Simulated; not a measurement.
Question: AlH₃ in space group R-3c (No. 167; Al on 6b, H on 18e) is relaxed with r²SCAN (plane waves, PAW). What lattice parameters of the conventional cell result?

Answer: a = 4.432 Å, c = 11.762 Å.

Question: Give the free coordinates with the occupied sites.

Answer: In one choice of origin and axes:

```csv
atom,site,symmetry,x,y,z
Al,6b,-3.,0.0000,0.0000,0.0000
H,18e,.2,0.3725,0.3725,0.2500
```

Question: Is it a metal or does it have a gap at this level?

Answer: A gap of 3.01 eV, indirect.

The first step of the workflow began from a Materials Project structure, measured or hypothetical; the Crystallography Open Database files this formula in space group No. 167, but the cells were not matched. Whether it is the stable phase at ambient conditions was not checked. Symmetry was held in the r²SCAN relaxation; phonons on a q-mesh show no instability.

Potentials: the later of the program's two PAW sets.
